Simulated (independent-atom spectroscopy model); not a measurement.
Calculated: specular X-ray reflectivity by Parratt recursion with Névot-Croce roughness and Henke factors; no beam divergence or background; θ is the grazing angle of incidence, not 2θ. Photon energy 17479.3 eV (λ = 0.7093 Å).

Question: A film of SnO₂ lies on SrTiO₃ (density 5.12 g/cm³, roughness 0.57 nm). What thickness, density and surface roughness give this curve?

(θ (°), log₁₀ R): (0.060, -0.01), (0.070, -0.01), (0.080, -0.01), (0.090, -0.01), (0.100, -0.02), (0.110, -0.02), (0.120, -0.02), (0.130, -0.03), (0.140, -0.04), (0.150, -0.09), (0.160, -0.43), (0.170, -0.87), (0.180, -0.89), (0.190, -1.25), (0.200, -1.50), (0.210, -1.44), (0.220, -1.51), (0.230, -1.76), (0.240, -2.01), (0.250, -2.00), (0.260, -1.95), (0.270, -2.05), (0.280, -2.27), (0.290, -2.48), (0.300, -2.47), (0.310, -2.41), (0.320, -2.45), (0.330, -2.62), (0.340, -2.85), (0.350, -2.92), (0.360, -2.84), (0.370, -2.81), (0.380, -2.91), (0.390, -3.11), (0.400, -3.30), (0.410, -3.29), (0.420, -3.20), (0.430, -3.20), (0.440, -3.33), (0.450, -3.54)

Answer: The curve was made with thickness 32.8 nm, density 6.16 g/cm³ and roughness 0.76 nm. In a fit the fringe spacing fixes the thickness, the fringe contrast, and the critical angle where the film's is the higher one, the density, and the decay at high angle the roughness. Three successive clear minima on this grid, from 0.29° to 0.4°, give λ/(2Δsin θ) ≈ 37 nm without a refraction correction.
